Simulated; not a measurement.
**SbSBr: vacancy hop by nudged elastic band**

Input:

```yaml
crystal:
  lattice:
    - [8.233622, 0.0, 0.0]
    - [0.0, 9.758736, 0.0]
    - [0.0, 0.0, 7.914644]
  atoms:
    - { symbol: Sb, position: [0.12349176, 0.1353207, 0.12526142] }
    - { symbol: Sb, position: [0.88278923, 0.8666284, 0.37756468] }
    - { symbol: Sb, position: [0.62087633, 0.3650605, 0.12891597] }
    - { symbol: Sb, position: [0.37878227, 0.63535606, 0.37249689] }
    - { symbol: Br, position: [0.51906944, 0.82157632, 0.12345147] }
    - { symbol: Br, position: [0.48676262, 0.18050173, 0.37961916] }
    - { symbol: Br, position: [0.00842501, 0.67559546, 0.12268168] }
    - { symbol: Br, position: [0.99135443, 0.32229933, 0.37249146] }
    - { symbol: S, position: [0.83507287, 0.04533015, 0.12157507] }
    - { symbol: S, position: [0.15886496, 0.95126175, 0.3747606] }
    - { symbol: S, position: [0.33536847, 0.45338465, 0.12718567] }
    - { symbol: S, position: [0.66089463, 0.54503583, 0.37321976] }
    - { symbol: Sb, position: [0.12657992, 0.13401286, 0.62298536] }
    - { symbol: Sb, position: [0.8797502, 0.86658209, 0.87456369] }
    - { symbol: Sb, position: [0.61571286, 0.3664825, 0.62311247] }
    - { symbol: Sb, position: [0.37689997, 0.62793519, 0.87457726] }
    - { symbol: Br, position: [0.5159425, 0.8235393, 0.62188485] }
    - { symbol: Br, position: [0.48784149, 0.17674056, 0.87711398] }
    - { symbol: Br, position: [0.98608146, 0.32460048, 0.86947019] }
    - { symbol: S, position: [0.83604293, 0.04766389, 0.62291381] }
    - { symbol: S, position: [0.16203664, 0.95244581, 0.87614537] }
    - { symbol: S, position: [0.33788739, 0.45352686, 0.62329657] }
    - { symbol: S, position: [0.66343128, 0.54351374, 0.87360134] }
kpoints:
  mp_grid: { grid: [2, 2, 2] }
magnetization:
  spin_polarized: false
scf:
  occupations: { method: fermi_dirac, width: 0.1 }
hamiltonian:
  pseudopotentials: { kind: paw }
  xc: pbe
basis:
  ecutwfc: 420
neb:
  images: 3
  relax_end_points: true
  climbing: true
  f_tol: 0.05
  max_iterations: 40
  order_check: false
  final_atoms:
    - { symbol: Sb, position: [0.12349176, 0.1353207, 0.12526142] }
    - { symbol: Sb, position: [0.88278923, 0.8666284, 0.37756468] }
    - { symbol: Sb, position: [0.62087633, 0.3650605, 0.12891597] }
    - { symbol: Sb, position: [0.37878227, 0.63535606, 0.37249689] }
    - { symbol: Br, position: [0.51906944, 0.82157632, 0.12345147] }
    - { symbol: Br, position: [0.48676262, 0.18050173, 0.37961916] }
    - { symbol: Br, position: [0.00842501, 0.67559546, 0.12268168] }
    - { symbol: Br, position: [0.99135443, 0.32229933, 0.37249146] }
    - { symbol: S, position: [0.83507287, 0.04533015, 0.12157507] }
    - { symbol: S, position: [0.15886496, 0.95126175, 0.3747606] }
    - { symbol: S, position: [0.33536847, 0.45338465, 0.12718567] }
    - { symbol: S, position: [0.66089463, 0.54503583, 0.37321976] }
    - { symbol: Sb, position: [0.12657992, 0.13401286, 0.62298536] }
    - { symbol: Sb, position: [0.8797502, 0.86658209, 0.87456369] }
    - { symbol: Sb, position: [0.61571286, 0.3664825, 0.62311247] }
    - { symbol: Sb, position: [0.37689997, 0.62793519, 0.87457726] }
    - { symbol: Br, position: [1.01348587, 0.67805358, 0.62851369] }
    - { symbol: Br, position: [0.48784149, 0.17674056, 0.87711398] }
    - { symbol: Br, position: [0.98608146, 0.32460048, 0.86947019] }
    - { symbol: S, position: [0.83604293, 0.04766389, 0.62291381] }
    - { symbol: S, position: [0.16203664, 0.95244581, 0.87614537] }
    - { symbol: S, position: [0.33788739, 0.45352686, 0.62329657] }
    - { symbol: S, position: [0.66343128, 0.54351374, 0.87360134] }
```

The command:

```bash
dft run input.yaml --threads 4 --pin off --max-ram 8192MiB --backend cpu --events-out ev --progress --plain --runs-dir out
```

Origin of the cell: a database entry, scaled a little.

The cell is 1×1×2 cells of SbSBr with one Br taken out; atom 17 (Br) hops into the empty site, 4.34 Å away before the end points are relaxed. All atoms were shaken by about 0.02 Å first.

Output (shortened):

```
Warning: neb: disabling space-group detection — the band's intermediate images generally break the endpoint symmetry, so no spatial operation reduces the k-mesh or symmetrises the density, ex […]
Pseudopotentials: kind: paw
Pseudopotential: Sb, paw, valence charge 15, recommended cutoff 420 eV (normal), Sb.paw
Pseudopotential: Br, paw, valence charge 7, recommended cutoff 420 eV (normal), Br.paw
Pseudopotential: S, paw, valence charge 6, recommended cutoff 420 eV (normal), S.paw
Functional definition: PBE
  exchange = pbe_x(kappa = kappa, mu = beta*pi^2/3)
  correlation = pbe_c(beta = beta)
parallel-image band execution: 3 concurrent image workers
NEB image 0
Crystal: 23 atoms, lattice volume = 635.940 Å³
Basis set: ecut = 420 eV, 12381 PW (Γ), exchange–correlation on 120×144×108 points (8 copies of the dense FFT grid, shifted against one another)
[… 9 lines left out …]
Initial density: superposition of atomic densities (neutral atoms: chi_scale 0, normalization atom), corrected by the library's trained network
Functional: x = pbe(κ = 0.804, μ = 0.219515), c = pbe(β = 0.066725)
SCF iter   1: F=—  HF=-78583.233341 eV  Δρ=2.77e-3  dr2=1.81e-1
SCF iter   2: F=—  HF=-78583.245540 eV  Δρ=2.93e-3  dr2=2.39e-1  defer=10
SCF iter   3: F=—  HF=-78583.211195 eV  Δρ=1.73e-3  dr2=7.89e-2  defer=10
[… 5 lines left out …]
SCF iter   9: F=—  HF=-78583.196308 eV  Δρ=9.10e-6  dr2=1.02e-6
SCF iter  10: F=—  HF=-78583.196309 eV  Δρ=4.63e-6  dr2=2.75e-7
SCF iter  11: F=-78583.196309 eV  HF=-78583.196309 eV  Δρ=2.05e-6  dr2=4.72e-8
NEB iter   1: max|band force component| = 4.601e0 eV/Å  barrier→ = 3.7019 eV  barrier← = 3.7019 eV  Δτ_max = 0.2000 Å  (60 SCF iters)
NEB iter   2: max|band force component| = 1.477e0 eV/Å  barrier→ = 2.0948 eV  barrier← = 2.0948 eV  Δτ_max = 0.1913 Å  (31 SCF iters)
NEB iter   3: max|band force component| = 4.488e-1 eV/Å  barrier→ = 1.6748 eV  barrier← = 1.6748 eV  CI = image 2  Δτ_max = 0.1878 Å  (30 SCF iters)
NEB iter   4: max|band force component| = 3.972e-1 eV/Å  barrier→ = 1.5692 eV  barrier← = 1.5692 eV  CI = image 2  Δτ_max = 0.0911 Å  (27 SCF iters)
NEB iter   5: max|band force component| = 1.663e-1 eV/Å  barrier→ = 1.5311 eV  barrier← = 1.5311 eV  CI = image 2  Δτ_max = 0.0714 Å  (26 SCF iters)
NEB iter   6: max|band force component| = 1.846e-1 eV/Å  barrier→ = 1.4930 eV  barrier← = 1.4930 eV  CI = image 2  Δτ_max = 0.0359 Å  (27 SCF iters)
NEB iter   7: max|band force component| = 1.635e-1 eV/Å  barrier→ = 1.4799 eV  barrier← = 1.4799 eV  CI = image 2  Δτ_max = 0.0717 Å  (25 SCF iters)
NEB iter   8: max|band force component| = 1.042e-1 eV/Å  barrier→ = 1.4610 eV  barrier← = 1.4610 eV  CI = image 2  Δτ_max = 0.1329 Å  (25 SCF iters)
NEB iter   9: max|band force component| = 7.636e-2 eV/Å  barrier→ = 1.4440 eV  barrier← = 1.4440 eV  CI = image 2  Δτ_max = 0.0634 Å  (25 SCF iters)
NEB iter  10: max|band force component| = 7.799e-2 eV/Å  barrier→ = 1.4425 eV  barrier← = 1.4425 eV  CI = image 2  Δτ_max = 0.0145 Å  (21 SCF iters)
NEB iter  11: max|band force component| = 2.379e-2 eV/Å  barrier→ = 1.4401 eV  barrier← = 1.4401 eV  CI = image 2  Δτ_max = 0.0000 Å  (18 SCF iters)
--- NEB band (5 images, 11 band iterations, 315 SCF iterations, 117 more in tests of the images' electronic states and relaxations of end points) ---
  forward barrier  = 1.440128 eV
  backward barrier = 1.440135 eV
  lagrangian_above_aufbau_ev (what the smearing adds, to first order; not taken off the barriers): saddle image -0.022528 eV, end points -0.033043 and -0.033285 eV
  climbing image's point = of an order that was not read
  energies are F+E_penalty+E_count in eV, relative to image 0
  image     s (Å)  Δ vs image 0  max|band force component| (eV/Å)
      0    0.0000      0.000000                                 —
      1    1.2953      0.613194                          2.177e-2
  *   2    2.5905      1.440128                          2.379e-2
      3    4.0415      0.619037                          1.439e-2
      4    5.4924     -0.000007                                 —
```

The converged band:

| image | path over all atoms (Å) | ΔF (eV) | Br x | y | z (Å) |
| --- | --- | --- | --- | --- | --- |
| 0 | 0.00 | 0.000 | 4.28 | 8.06 | 4.94 |
| 1 | 1.30 | 0.613 | 4.96 | 7.55 | 4.94 |
| 2 | 2.59 | 1.440 | 6.04 | 7.14 | 4.94 |
| 3 | 4.04 | 0.619 | 7.41 | 6.80 | 4.94 |
| 4 | 5.49 | 0.000 | 8.39 | 6.57 | 4.94 |

Highest image (2), forces in eV/Å:

```xyz
23
Lattice="8.234 0.000 0.000 0.000 9.759 0.000 0.000 0.000 7.915" Properties=species:S:1:pos:R:3:forces:R:3 pbc="T T T" image=2
Sb    1.165    1.408    0.985    0.004    0.000    0.000
Sb    7.033    8.849    2.847   -0.008    0.000   -0.001
Sb    4.862    3.372    0.985    0.010   -0.024    0.000
Sb    3.313    6.081    3.092   -0.004    0.005   -0.010
Br    4.289    7.974    0.985    0.002    0.013    0.000
Br    3.950    1.392    3.129    0.002    0.000   -0.001
Br   -0.096    6.836    0.985    0.015   -0.001    0.000
Br    8.357    3.271    2.940   -0.005    0.000   -0.002
S     6.945    0.934    0.985   -0.002   -0.003    0.000
S     1.271    9.288    3.001    0.007    0.001    0.001
S     2.657    4.623    0.985   -0.007    0.011    0.000
S     5.549    5.002    2.849   -0.003   -0.003    0.002
Sb    1.133    1.315    4.942   -0.008   -0.009    0.000
Sb    7.033    8.849    7.038   -0.008    0.001    0.001
Sb    5.128    3.291    4.942    0.000   -0.007    0.000
Sb    3.314    6.081    6.792   -0.004    0.005    0.011
Br    6.040    7.144    4.942    0.002   -0.003    0.000
Br    3.950    1.392    6.756    0.002    0.000    0.001
Br    8.357    3.271    6.945   -0.005    0.000    0.002
S     6.916    0.743    4.942   -0.006    0.018    0.000
S     1.271    9.288    6.884    0.007    0.001   -0.001
S     2.783    4.298    4.942    0.012   -0.004    0.000
S     5.549    5.002    7.036   -0.003   -0.003   -0.002
```

Barrier of this path: 1.44 eV forwards, 1.44 eV backwards, after 11 band iterations.

Caveats: no moments, though an odd count or open d shells may carry them; no spin-orbit coupling, though heavy elements are present; the k mesh is coarse if the cell is a metal; a small cell with a neutral vacancy and no spin, whose shape can make like sites unlike; the cell is held at a rescaled volume, and strain moves barriers; the hop was drawn among near neighbours and need not be the easiest path; few images and a loose tolerance, and neither the top nor the ends were tested for their order.

It ran for 12 min on 4 threads of Arm Neoverse V1, with other jobs on the host, peak memory 3.4 GiB, from the program's own first density.
